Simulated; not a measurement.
Input file for the program:

Input:
```yaml
crystal:
  lattice:
    - [-1.5775740304, 1.5775740304, 1.5775740304]
    - [1.5775740304, -1.5775740304, 1.5775740304]
    - [1.5775740304, 1.5775740304, -1.5775740304]
  atoms:
    - { symbol: W, position: [0.0, 0.0, 0.0] }
kpoints:
  mp_grid: { grid: [18, 18, 18] }
basis: { xc_grid: 2 }
hamiltonian:
  xc: pbesol
  pseudopotentials: { paw: { folder: ./paw }, kind: paw }
scf:
  occupations: { method: gaussian, width: 0.1 }
relax:
  f_tol: 0.002
  max_steps: 60
  cell: { stress_tol: 0.015 }
output: { eigenvalues: true }
```

Output (shortened):

```
Pseudopotential: W, paw, valence charge 14
Functional definition: PBEsol
Crystal: 1 atoms, lattice volume = 15.705 Å³
Basis set: ecut = 420 eV, 321 PW (Γ), exchange–correlation on 40×40×40 points (8 copies of the dense FFT grid, shifted against one another)
Bands: 11, of which v1, the nominal top of the filled ones, is band 7 counted from 1 (6 counted from 0)
Symmetry: 48 space group operations
Space group: Im-3m (ITA 229), of the structure as read, at distance tolerance 2.5e-5 Å
k-points: 195 of 5832
SCF iter   1: F=—  HF=-10257.796760 eV  |F-HF|=—  |Δ(HF+E_count)|=         —  Δρ=6.39e-2  dr2=5.48e-1  ethr=3.10e-3  ⟨swp⟩=5.0  Hψ=11181  notcnv=0
preconditioner: auto → none
SCF iter   2: F=—  HF=-10257.588767 eV  |F-HF|=—  |Δ(HF+E_count)|=   2.08e-1  Δρ=2.28e-2  dr2=3.42e-2  ethr=3.10e-3  ⟨swp⟩=2.8  Hψ=5143  notcnv=0  defer=14
SCF iter   3: F=—  HF=-10257.579667 eV  |F-HF|=—  |Δ(HF+E_count)|=   9.10e-3  Δρ=6.73e-3  dr2=2.18e-3  ethr=2.44e-4  ⟨swp⟩=2.6  Hψ=2828  notcnv=0  defer=14
SCF iter   4: F=—  HF=-10257.579160 eV  |F-HF|=—  |Δ(HF+E_count)|=   5.07e-4  Δρ=2.01e-4  dr2=1.29e-6  ethr=1.56e-5  ⟨swp⟩=1.0  Hψ=2131  notcnv=0  defer=14
SCF iter   5: F=—  HF=-10257.579159 eV  |F-HF|=—  |Δ(HF+E_count)|=   9.69e-7  Δρ=2.91e-5  dr2=3.08e-8  ethr=7.14e-10  ⟨swp⟩=6.0  Hψ=10502  notcnv=0
SCF iter   6: F=-10257.579159 eV  HF=-10257.579159 eV  |F-HF|=4.91e-11  |Δ(HF+E_count)|=   1.70e-9  Δρ=8.90e-7  dr2=8.85e-11  ethr=2.20e-10  ⟨swp⟩=2.0  Hψ=6549  notcnv=0
SCF 1 converged in 6 iterations: F = -10257.579159 eV  dr2 = 8.85e-11
relax step   1: F+E_penalty+E_count = -10257.57915899 eV  Δ(F+E_penalty+E_count) = +0.000e0 eV  max|allowed force component| = 0.000e0 eV/Å  Δτ_max = 0.0000 Å  P = -0.192 GPa  Ω = 15.705 Å³  (6 SCF iters, dr2 threshold 1.00e-7 eV, accepted)
Crystal: 1 atoms, lattice volume = 15.670 Å³
iter 1 solved again at ethr=1.85e-9 eV; its pass at ethr=3.10e-3 eV (dr2=2.59e-7 eV) is discarded
SCF iter   1: F=—  HF=-10257.579140 eV  |F-HF|=—  |Δ(HF+E_count)|=         —  Δρ=6.93e-5  dr2=2.28e-7  ethr=1.85e-9  ⟨swp⟩=2.0  Hψ=14015  notcnv=0
preconditioner: auto → none
SCF iter   2: F=-10257.579141 eV  HF=-10257.579141 eV  |F-HF|=9.95e-8  |Δ(HF+E_count)|=   4.15e-7  Δρ=3.47e-5  dr2=5.53e-8  ethr=6.59e-10  ⟨swp⟩=2.4  Hψ=6524  notcnv=0
SCF 2 converged in 2 iterations: F = -10257.579141 eV  dr2 = 5.53e-8
relax step   2: F+E_penalty+E_count = -10257.57914097 eV  Δ(F+E_penalty+E_count) = +1.802e-5 eV  max|allowed force component| = 0.000e0 eV/Å  Δτ_max = 0.0000 Å  P = +0.525 GPa  Ω = 15.670 Å³  energy of the carried Pulay correction = +1.718e-5 eV  (2 SCF …
Crystal: 1 atoms, lattice volume = 15.696 Å³
iter 1 solved again at ethr=2.16e-10 eV; its pass at ethr=3.10e-3 eV (dr2=3.02e-8 eV) is discarded
SCF iter   1: F=—  HF=-10257.579169 eV  |F-HF|=—  |Δ(HF+E_count)|=         —  Δρ=1.59e-5  dr2=1.31e-8  ethr=2.16e-10  ⟨swp⟩=3.2  Hψ=15184  notcnv=0
preconditioner: auto → none
SCF iter   2: F=—  HF=-10257.579169 eV  |F-HF|=—  |Δ(HF+E_count)|=   1.44e-7  Δρ=7.86e-6  dr2=2.99e-9  ethr=9.37e-11  ⟨swp⟩=1.0  Hψ=2145  notcnv=0
SCF iter   3: F=—  HF=-10257.579169 eV  |F-HF|=—  |Δ(HF+E_count)|=   4.99e-9  Δρ=5.08e-7  dr2=3.73e-11  ethr=2.14e-11  ⟨swp⟩=1.0  Hψ=2167  notcnv=0
SCF iter   4: F=-10257.579169 eV  HF=-10257.579169 eV  |F-HF|=3.64e-12  |Δ(HF+E_count)|=  1.46e-11  Δρ=9.61e-8  dr2=4.34e-13  ethr=1.00e-12  ⟨swp⟩=3.1  Hψ=8716  notcnv=0
SCF 3 converged in 4 iterations: F = -10257.579169 eV  dr2 = 4.34e-13
relax step   3: F+E_penalty+E_count = -10257.57916913 eV  Δ(F+E_penalty+E_count) = -1.014e-5 eV  max|allowed force component| = 0.000e0 eV/Å  Δτ_max = 0.0000 Å  P = -0.001 GPa  Ω = 15.696 Å³  energy of the carried Pulay correction = +4.609e-6 eV  (4 SCF iters, accepted)
Crystal: 1 atoms, lattice volume = 15.696 Å³
iter 1 solved again at ethr=1.99e-9 eV; its pass at ethr=3.10e-3 eV (dr2=2.79e-7 eV) is discarded
SCF iter   1: F=—  HF=-10257.579164 eV  |F-HF|=—  |Δ(HF+E_count)|=         —  Δρ=1.59e-6  dr2=5.59e-11  ethr=1.99e-9  ⟨swp⟩=3.1  Hψ=17938  notcnv=0
preconditioner: auto → none
SCF iter   2: F=—  HF=-10257.579165 eV  |F-HF|=—  |Δ(HF+E_count)|=   1.30e-7  Δρ=7.56e-7  dr2=1.18e-11  ethr=3.99e-13 (applied; sched 1.00e-12)  ⟨swp⟩=2.1  Hψ=3523  notcnv=0
SCF iter   3: F=-10257.579165 eV  HF=-10257.579165 eV  |F-HF|=3.64e-12  |Δ(HF+E_count)|=    0.00e0  Δρ=4.68e-8  dr2=5.77e-14  ethr=1.00e-12  ⟨swp⟩=3.0  Hψ=8173  notcnv=0
SCF 4 converged in 3 iterations: F = -10257.579165 eV  dr2 = 5.77e-14
relax step   4: F+E_penalty+E_count = -10257.57916463 eV  Δ(F+E_penalty+E_count) = +4.506e-6 eV  max|allowed force component| = 0.000e0 eV/Å  Δτ_max = 0.0000 Å  P = -0.001 GPa  Ω = 15.696 Å³  stress off target by 1.00e-3 GPa  SCF on the basis re-selected at …
basis re-selected at this cell: Δ(F+E_penalty+E_count) = +4.506e-6 eV, ΔP =  0.000 GPa vs the last step
SCF converged after 3 iterations
Stability not checked: this state was not tested for a lower state beside it, because too few of the mixer's solves of this state at the end of the SCF gave a …
Free energy (F): -10257.579165 eV
Harris-Foulkes:  -10257.579165 eV  (|F-HF|=3.64e-12)
Internal energy: -10257.575738 eV  (E = F + TS)
E sigma→0 (E₀):  -10257.577452 eV
Entropy (-TS):   -0.003426 eV (-3.426 meV/atom)
Fermi energy:    22.493903 eV
--- Per-component energies (eV) ---
  E_band       = -82.955392
  E_kinetic    = 422.221248
  E_local      = -537.151305  (includes V_loc(G=0)·N_el)
  E_nonlocal   = -22.810851
  E_hartree    = 225.432980
  E_xc         = -266.163721
  E_vxc        = -231.439057  (∫ρ·V_xc dr)
  E_paw        = -8451.332371  (= ΣΔE_a)
  E_vpaw       = -164.641538  (= ΣTr[D̂ρ^β])
  E_aug_tail   = 0.000148  (compensation charges beyond the density's cutoff)
  E_ewald      = -1627.993725
  E_core_change = 0.221858  (= ΣΔE_core)
  E_smearing   = -0.003426  (= −TS)
  E_closure    = 0.000000  (closes the sum)
  Σ components = -10257.579165   (vs F -10257.579165, Δ=0.00e0)
  [band-id]    e_kinetic+e_local+e_nonlocal+2·e_hartree+e_vxc+e_vpaw+e_augmentation_tail = -82.955394   (vs E_band -82.955392, Δ=-2.59e-6)
--- Forces (eV/Å), atoms counted from 1 ---
  atom   1  W      0.00000000     0.00000000     0.00000000
  max |Σ_I F_I| component: 0.0 eV/Å
--- Stress (GPa, compression-positive) ---
       -0.001000       0.000000       0.000000
        0.000000      -0.001000       0.000000
        0.000000       0.000000      -0.001000
  P = ⅓ Tr σ = -0.0010 GPa (-0.010 kbar)
--- Band table (eV; the first three rows and the last of 195) ---
  k-point 0: bands = ["-51.5904", "-15.1344", "-15.1344", "-15.1344", "12.7940", "21.2416", "21.2416", "21.2416", "24.7530", "24.7530", "37.0370"]
  k-point 1: bands = ["-51.5861", "-15.1784", "-15.1480", "-15.1346", "12.9463", "21.1489", "21.2217", "21.3889", "24.6024", "24.7544", "37.1674"]
  k-point 2: bands = ["-51.5740", "-15.3036", "-15.1871", "-15.1353", "13.3860", "20.8928", "21.1342", "21.8260", "24.2811", "24.7657", "37.4964"]
  k-point 194: bands = ["-51.3444", "-16.0720", "-16.0720", "-16.0720", "16.5651", "16.5651", "27.7495", "27.7495", "27.7495", "30.8288", "30.8288"]
--- Relaxed structure (3 steps of the walk, 2 accepted, 1 SCFs on fresh bases) ---
  F+E_penalty+E_count = -10257.57916463 eV   max|allowed force component| = 0.000e0 eV/Å   (the final SCF, on the basis selected at the relaxed cell)
  cell:  # Å, volume = 15.6955 Å³
    - [-1.5772664620158001, 1.5772664620158001, 1.5772664620158001]
    - [1.5772664620158001, -1.5772664620158001, 1.5772664620158001]
    - [1.5772664620158001, 1.5772664620158001, -1.5772664620158001]
  atoms:
    - { symbol: W, position: [0.0, 0.0, 0.0] }
```

Cost: about 11 core-seconds (a rough figure) on shared cores.

The PBEsol relaxation kept the symmetry of its start. The run is not spin-polarised. Scalar-relativistic: spin–orbit coupling is off unless named, which matters more the heavier the elements.

Potentials: the earlier of the program's two PAW sets. The files were generated under PBE; for other functionals the program regenerates the frozen cores, and for LDA and PBEsol the local potential too.

The program is a plane-wave DFT code.
